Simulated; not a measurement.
Cs₂MnF₆:
```
CELL_PARAMETERS angstrom
      0.00000     4.47162     4.47162
      4.47162     0.00000     4.47162
      4.47162     4.47162     0.00000
ATOMIC_POSITIONS crystal
  Cs 0.25000 0.25000 0.25000
  Cs 0.75000 0.75000 0.75000
  Mn 0.00000 0.00000 0.00000
  F  0.79729 0.20271 0.79729
  F  0.20271 0.79729 0.20271
  F  0.79729 0.20271 0.20271
  F  0.20271 0.79729 0.79729
  F  0.79729 0.79729 0.20271
  F  0.20271 0.20271 0.79729
```
The run is spin-polarised.

Relaxed with r²SCAN. It started spin-polarised and ended ferromagnetic.

Task: Give charges and volumes of the independent atoms from Bader basins, r²SCAN in a plane-wave PAW code.

Result: 

```tsv
atom	Bader charge (e)	Bader volume (Å³)
Cs1	+0.94	34.8
Mn3	+2.22	6.2
F4	-0.69	15.5
```

Summed over all nine atoms, these volumes fall short of the cell volume of 178.8 Å³: part of the cell is assigned to no atom. Space group Fm-3m. The first step of the workflow began from a Materials Project structure, measured or hypothetical; the Crystallography Open Database copy checked does not list it. Whether it is the stable phase at ambient conditions was not checked. Symmetry was held in the r²SCAN relaxation; whether a distortion lowers the energy is not shown. Spin order of the final state: ferromagnetic, chosen from 3 collinear starts compared on coarse meshes (ties went to the first, and starts can fall back to one state), not a proven ground state. Other orbital occupations within this spin state were not tried. No Hubbard U is applied. Spin–orbit coupling is left out wherever it is not named.

Potentials: the later of the program's two PAW sets.
